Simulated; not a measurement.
TaC (rock salt)

```
CELL_PARAMETERS angstrom
      0.00000     2.23115     2.23115
      2.23115     0.00000     2.23115
      2.23115     2.23115     0.00000
ATOMIC_POSITIONS crystal
  C  0.00000 0.00000 0.00000
  Ta 0.50000 0.50000 0.50000
```

The slice is a {100} plane (indices of the conventional cell) through the point (0.500, 0.500, 0.500) (fractional), spanned by u = [100] and v = [0 1 -1] in vectors of this cell: u (3.16 Å) and v (3.16 Å, at 90° to u). It covers one period; positions are fractions (u, v).

Level of theory: r2SCAN (plane waves to 500 eV, PAW, scalar-relativistic). k mesh 18×18×18. Near the nuclei the fields are pseudised (PAW); where an atom keeps semicore shells as valence, they peak there. Spin-orbit coupling is left out, though Ta is heavy. TaC is run without spin polarisation. TaC was relaxed with its symmetry unable to fall.

Three fields on this plane, each scaled to ten steps between its own extremes (0 low, 9 high; the total valence density on a logarithmic scale, the potential cut 8 eV below its top; x marks points blanked near nuclei; v = 0 in the bottom row):

Map A
```
|xxxxxxxxxx0025799975200xxxxxxxxx|
|xxxxxxxxx000368999863000xxxxxxxx|
|xxxxxxxxx000468999864000xxxxxxxx|
|xxxxxxxxx001478999874100xxxxxxxx|
|xxxxxxxx00025789998752000xxxxxxx|
|xxxxxxx0000467889887640000xxxxxx|
|xxxxxx000024567xxx765420000xxxxx|
|xxxxx0000134xxxxxxxxx4310000xxxx|
|xx000000133xxxxxxxxxxx331000000x|
|0000000233xxxxxxxxxxxxx332000000|
|000012444xxxxxxxxxxxxxxx44421000|
|22344565xxxxxxxxxxxxxxxxx5654432|
|55667776xxxxxxxxxxxxxxxxx6777665|
|77888887xxxxxxxxxxxxxxxxx7888887|
|9999998xxxxxxxxxxxxxxxxxxx899999|
|9999998xxxxxxxxxxxxxxxxxxx899999|
|9999998xxxxxxxxxxxxxxxxxxx899999|
|77888887xxxxxxxxxxxxxxxxx7888887|
|55667776xxxxxxxxxxxxxxxxx6777665|
|22344565xxxxxxxxxxxxxxxxx5654432|
|000012444xxxxxxxxxxxxxxx44421000|
|0000000233xxxxxxxxxxxxx332000000|
|xx000000133xxxxxxxxxxx331000000x|
|xxxxx0000134xxxxxxxxx4310000xxxx|
|xxxxxx000024567xxx765420000xxxxx|
|xxxxxxx0000467889887640000xxxxxx|
|xxxxxxxx00025789998752000xxxxxxx|
|xxxxxxxxx001478999874100xxxxxxxx|
|xxxxxxxxx000468999864000xxxxxxxx|
|xxxxxxxxx000368999863000xxxxxxxx|
|xxxxxxxxxx0025799975200xxxxxxxxx|
|xxxxxxxxxx0025799975200xxxxxxxxx|
```

Map B
```
|xxxxxxxxxx1000122210001xxxxxxxxx|
|xxxxxxxxx310012333210013xxxxxxxx|
|xxxxxxxxx200013444310002xxxxxxxx|
|xxxxxxxxx100134565431001xxxxxxxx|
|xxxxxxxx21013567776531012xxxxxxx|
|xxxxxxx3111357899987531113xxxxxx|
|xxxxxx311135799xxx997531113xxxxx|
|xxxxx2111357xxxxxxxxx7531112xxxx|
|xx321111357xxxxxxxxxxx753111123x|
|1110001357xxxxxxxxxxxxx753100011|
|000001357xxxxxxxxxxxxxxx75310000|
|00001357xxxxxxxxxxxxxxxxx7531000|
|00113579xxxxxxxxxxxxxxxxx9753110|
|11234689xxxxxxxxxxxxxxxxx9864321|
|2234579xxxxxxxxxxxxxxxxxxx975432|
|2234679xxxxxxxxxxxxxxxxxxx976432|
|2234579xxxxxxxxxxxxxxxxxxx975432|
|11234689xxxxxxxxxxxxxxxxx9864321|
|00113579xxxxxxxxxxxxxxxxx9753110|
|00001357xxxxxxxxxxxxxxxxx7531000|
|000001357xxxxxxxxxxxxxxx75310000|
|1110001357xxxxxxxxxxxxx753100011|
|xx321111357xxxxxxxxxxx753111123x|
|xxxxx2111357xxxxxxxxx7531112xxxx|
|xxxxxx311135799xxx997531113xxxxx|
|xxxxxxx3111357899987531113xxxxxx|
|xxxxxxxx21013567776531012xxxxxxx|
|xxxxxxxxx100134565431001xxxxxxxx|
|xxxxxxxxx200013444310002xxxxxxxx|
|xxxxxxxxx310012333210013xxxxxxxx|
|xxxxxxxxxx1000122210001xxxxxxxxx|
|xxxxxxxxxx1000122210001xxxxxxxxx|
```

Map C
```
|xxxxxxxxxx6310000000136xxxxxxxxx|
|xxxxxxxxx963210000012369xxxxxxxx|
|xxxxxxxxx853211111112358xxxxxxxx|
|xxxxxxxxx753222222222357xxxxxxxx|
|xxxxxxxx96443333333334469xxxxxxx|
|xxxxxxx9755444444444445579xxxxxx|
|xxxxxx986555556xxx655555689xxxxx|
|xxxxx9765566xxxxxxxxx6655679xxxx|
|xx987655566xxxxxxxxxxx665556789x|
|6665545566xxxxxxxxxxxxx665545566|
|333334456xxxxxxxxxxxxxxx65443333|
|11222345xxxxxxxxxxxxxxxxx5432221|
|00112345xxxxxxxxxxxxxxxxx5432110|
|00012346xxxxxxxxxxxxxxxxx6432100|
|0001234xxxxxxxxxxxxxxxxxxx432100|
|0001234xxxxxxxxxxxxxxxxxxx432100|
|0001234xxxxxxxxxxxxxxxxxxx432100|
|00012346xxxxxxxxxxxxxxxxx6432100|
|00112345xxxxxxxxxxxxxxxxx5432110|
|11222345xxxxxxxxxxxxxxxxx5432221|
|333334456xxxxxxxxxxxxxxx65443333|
|6665545566xxxxxxxxxxxxx665545566|
|xx987655566xxxxxxxxxxx665556789x|
|xxxxx9765566xxxxxxxxx6655679xxxx|
|xxxxxx986555556xxx655555689xxxxx|
|xxxxxxx9755444444444445579xxxxxx|
|xxxxxxxx96443333333334469xxxxxxx|
|xxxxxxxxx753222222222357xxxxxxxx|
|xxxxxxxxx853211111112358xxxxxxxx|
|xxxxxxxxx963210000012369xxxxxxxx|
|xxxxxxxxxx6310000000136xxxxxxxxx|
|xxxxxxxxxx6310000000136xxxxxxxxx|
```

Problem. Assign the maps to these fields: electron localisation function (ELF); valence electron density; electrostatic potential energy of an electron, from the cell's mean.

Solution. A is the electrostatic potential energy of an electron, from the cell's mean; B is the electron localisation function (ELF); C is the valence electron density.
